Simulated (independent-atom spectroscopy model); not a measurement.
Peak areas are calculated for a homogeneous solid (computed cross sections, dipole angular factors, TPP-2M paths, tabulated binding energies of the elements, no chemical shifts). The TPP-2M gap parameter is set to 0, which shortens the paths if the solid is an insulator. Listed are full shells bound by more than 14 eV, with kinetic energy above 150 eV and area above 1 % of the strongest (a doublet is listed only if both partners pass the cuts on binding and kinetic energy, and then whole if its stronger partner passes 1 %); Auger lines and the 2s levels of N, O and F are left out, and shallow levels are bands in real solids. Conditions: photon energy 1486.7 eV, 45° between source and analyser; density 10.968 g/cm³.

Question: Which composition gives this spectrum?

```tsv
binding energy (eV)	relative intensity
50.9	14.5
55.7	7.5
87.1	6.6
188.0	1.7
335.2	100.0
340.5	68.7
532.3	67.8
559.9	33.4
671.6	21.4
```

In this model the signal per atom, relative to the largest, is 1.00 for the peak at 335.2, 0.0499 for the peak at 188.0.

A. BPd₆
B. BPd₃
C. BPd₂
D. BPd₅

Answer: B. Assignments: 50.9 Pd 4p3/2, 55.7 Pd 4p1/2, 87.1 Pd 4s, 188.0 B 1s, 335.2 Pd 3d5/2, 340.5 Pd 3d3/2, 532.3 Pd 3p3/2, 559.9 Pd 3p1/2, 671.6 Pd 3s. Intensity over signal per atom gives Pd 100.0/1.00 ≈ 100, B 1.7/0.0499 ≈ 33, in the ratio 3 : 1.
